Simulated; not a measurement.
PtSe2 (R3m) was relaxed and computed twice (plane waves, PAW), once with LDA and once with r²SCAN+D4.

```tsv
	run 1	run 2
cell	a = b = 3.6401 Å, c = 16.4714 Å, α = β = 90.00°, γ = 120.00°	a = 3.5992 Å, b = 3.5992 Å, c = 15.6127 Å, α = 90.00°, β = 90.00°, γ = 120.00°
ΔH_f (eV/atom)	0.00	-0.02
```

**Question.** Which run used which functional?

**Answer.** Run 1 is r²SCAN+D4, run 2 is LDA.

Constructed cells (a structure type filled with these elements, in neither database checked): PtSe2, R3m (Pt on 3a, Se on 3a, Se on 3a). Weakly bound layers, chains or molecules computed without a dispersion correction, so cells and soft constants are ill determined: PtSe2, R3m (Pt on 3a, Se on 3a, Se on 3a) with LDA. All cells were relaxed under the symmetry of their starts (and spin orders); stability against distortions was not tested throughout. Named crystals with no word on spin ran without spin polarisation. Spin–orbit coupling is left out wherever it is not named.

Potentials: the earlier of the program's two PAW sets. The files were generated under PBE; for other functionals the program regenerates the frozen cores, and for LDA and PBEsol the local potential too.

The program is a plane-wave DFT code.

Formation energies count from the lowest solids of the elements computed at the same level, not from gases.
